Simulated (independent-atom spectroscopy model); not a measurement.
Model calculation of the refractive index n = 1 − δ + i β from Henke atomic scattering factors, independent atoms; the tables cover 30 eV to 30 keV.

The intended calculation: Ga₂O₃, density 5.88 g/cm³, photon energy 4510.8 eV.

Q: The run returned δ = 5.500e-02 and β = 3.038e-03. What was wrong with the input?

A: The density was typed in kg/m³, 1000 times too large, and δ and β scale with it. The sound input gives δ = 5.500e-05 and β = 3.038e-06. The typed input was:

```yaml
formula: Ga2O3
density: 5880   # g/cm3
photon_energy: 4510.8   # eV
```
